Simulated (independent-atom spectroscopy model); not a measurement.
Calculated: angle-resolved photoelectron peak ratio of a uniform film on a substrate, with effective attenuation lengths from TPP-2M inelastic mean free paths (nominal band gaps) corrected for elastic scattering by the single-scattering albedo, Dirac-Hartree-Slater cross sections, magic-angle geometry in the dipole approximation. Angles are from the surface normal. Film WS₂ (7.47 g/cm³) on Si (2.33 g/cm³), photon energy 9251.7 eV, peaks W 3p3/2 (film) and Si 1s (substrate).

Attenuation lengths: 7.96 nm for the film peak in the film, 8.40 nm for the substrate peak in the film and 12.1 nm in the substrate.

Question: The model is R = R∞·[1 − exp(−d/(L_f cos θ))]/exp(−d/(L_s cos θ)), with L_f and L_s the lengths of the film and substrate peaks in the film, and R∞ = 1.157 the ratio of the two bulk signals. How thick is the film?

| emission angle (°) | film/substrate ratio |
| --- | --- |
| 0 | 0.238 |
| 10 | 0.242 |
| 20 | 0.254 |
| 30 | 0.278 |
| 40 | 0.319 |
| 45 | 0.349 |
| 50 | 0.388 |
| 55 | 0.442 |

Answer: d = 1.5 nm. At normal emission 1 − exp(−d/L_f) = 0.172 and exp(−d/L_s) = 0.837, which gives R ≈ 0.238.
